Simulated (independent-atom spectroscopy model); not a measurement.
# X-ray reflectivity of B₄C / BaTiO₃ / Co / Sn / InP

Calculated: specular X-ray reflectivity by Parratt recursion with Névot-Croce roughness and Henke factors; no beam divergence or background; θ is the grazing angle of incidence, not 2θ. Photon energy 10000 eV; layers from the top.

```
 layer  density (g/cm³)  thickness (nm)  roughness of its top (nm)
   B₄C             2.37            6.41                       0.29
BaTiO₃              5.4            2.82                        0.2
    Co             7.59            12.7                       0.94
    Sn             6.59            40.9                       0.52
   InP             4.81       substrate                       0.37
```

(θ (°), log₁₀ R): (0.060, 0.00), (0.070, 0.00), (0.080, 0.00), (0.090, -0.01), (0.100, -0.01), (0.110, -0.01), (0.120, -0.01), (0.130, -0.01), (0.140, -0.01), (0.150, -0.01), (0.160, -0.02), (0.170, -0.02), (0.180, -0.02), (0.190, -0.03), (0.200, -0.03), (0.210, -0.04), (0.220, -0.05), (0.230, -0.06), (0.240, -0.08), (0.250, -0.10), (0.260, -0.14), (0.270, -0.19), (0.280, -0.26), (0.290, -0.36), (0.300, -0.49), (0.310, -0.64), (0.320, -0.76), (0.330, -0.92), (0.340, -1.14), (0.350, -1.32), (0.360, -1.41), (0.370, -1.56), (0.380, -1.86), (0.390, -2.12), (0.400, -2.06), (0.410, -2.03), (0.420, -2.16), (0.430, -2.22), (0.440, -2.03), (0.450, -1.89), (0.460, -1.89), (0.470, -2.01), (0.480, -2.11), (0.490, -2.08), (0.500, -2.05), (0.510, -2.14), (0.520, -2.37), (0.530, -2.69), (0.540, -2.80), (0.550, -2.74), (0.560, -2.83), (0.570, -3.17), (0.580, -3.36), (0.590, -2.98), (0.600, -2.76), (0.610, -2.75), (0.620, -2.90), (0.630, -3.04), (0.640, -2.96), (0.650, -2.84)

The reflectivity stays below one half from 0.29° on. Away from its ends the grid shows 6 minima deeper than 0.02 in log₁₀ R, and log₁₀ R is -2.8 at 0.65°.
